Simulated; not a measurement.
An input:

Input:
```yaml
crystal:
  lattice:
    - [-3.3038981162, 3.3038981162, 2.028220792]
    - [3.3038981162, -3.3038981162, 2.028220792]
    - [3.3038981162, 3.3038981162, -2.028220792]
  atoms:
    - { symbol: Sc, position: [0.0, 0.0, 0.0] }
    - { symbol: Au, position: [0.7970048021, 0.6022272806, 0.3992320827] }
    - { symbol: Au, position: [0.2029951979, 0.3977727194, 0.6007679173] }
    - { symbol: Au, position: [0.6022272806, 0.2029951979, 0.8052224785] }
    - { symbol: Au, position: [0.3977727194, 0.7970048021, 0.1947775215] }
kpoints:
  mp_grid: { grid: [12, 12, 12] }
hamiltonian:
  xc: r2scan
  pseudopotentials: { kind: paw }
scf:
  occupations: { method: gaussian, width: 0.1 }
relax:
  f_tol: 0.01
  max_steps: 60
  cell: { stress_tol: 0.015 }
output: { eigenvalues: true }
```

Task: How many symmetry operations and irreducible k-points will the run report?

Result: 8 operations, 242 of 1728 k-points.

Task: With a cutoff of 500 eV, how many plane waves at Γ?

Result: 2215.

It took about 4 core-minutes (a rough figure) on shared server cores.

Space group I4/m. The first step of the workflow began from a Materials Project structure, measured or hypothetical; the Crystallography Open Database copy checked does not list it. With Sc and Au taken as one species the cell has the higher symmetry Fm-3m, so it may be an ordered model of a mixed-site phase. Its standing as an ambient phase is unchecked. Symmetry was held in the r²SCAN relaxation; its stability against distortions is not shown here. No spin polarisation was allowed. Scalar-relativistic: spin–orbit coupling is off unless named, which matters more the heavier the elements.

Potentials: the later of the program's two PAW sets.

The program is a plane-wave DFT code.
